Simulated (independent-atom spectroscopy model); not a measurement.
Calculated thin-foil intensities (RBEB ionisation, xraylib yields and rates) for an ideal detector. Only a fixed set of main lines is modelled (Kα, Kβ; from Sc Lℓ, Lη, Lα, Lβ1-4,6,15, Lγ1-3; from Gd Mα and Mβ, which are rough), and Siegbahn partners within 80 eV are merged at their weighted mean. Lines under 0.5 % are left out. Conditions: 120 keV beam, spectrum up to 20 keV.

Task: Which composition gives this spectrum?

```
energy (keV)  relative intensity
       1.582                 4.0
       1.649                 1.5
       1.806               100.0
       1.872                42.9
       1.902                0.59
       1.943                 5.9
       2.196                0.75
       2.767                 3.6
       2.957                 1.1
       3.133                95.5
       3.317                36.8
       3.389                 9.3
       3.430                0.69
       3.528                 9.6
       3.718                 3.8
       3.951                 1.7
      14.142                50.5
      15.832                 8.0
      16.085                 1.0
```

In this model the signal per atom, relative to the largest, is 1.00 for the peak at 1.806, 0.955 for the peak at 3.133.

A. Sr₅Cd₃
B. SrCd
C. SrCd₁₁
D. SrCd₃

Result: B. Assignments: 1.582 Sr Lℓ, 1.649 Sr Lη, 1.806 Sr Lα1,2, 1.872 Sr Lβ1, 1.902 Sr Lβ6, 1.943 Sr Lβ3,4, 2.196 Sr Lγ2,3, 2.767 Cd Lℓ, 2.957 Cd Lη, 3.133 Cd Lα1,2, 3.317 Cd Lβ1, 3.389 Cd Lβ3,4, 3.430 Cd Lβ6, 3.528 Cd Lβ2,15, 3.718 Cd Lγ1, 3.951 Cd Lγ2,3, 14.142 Sr Kα1,2, 15.832 Sr Kβ1,3, 16.085 Sr Kβ2. Intensity over signal per atom gives Sr 100.0/1.00 ≈ 100, Cd 95.5/0.955 ≈ 100, in the ratio 1 : 1.
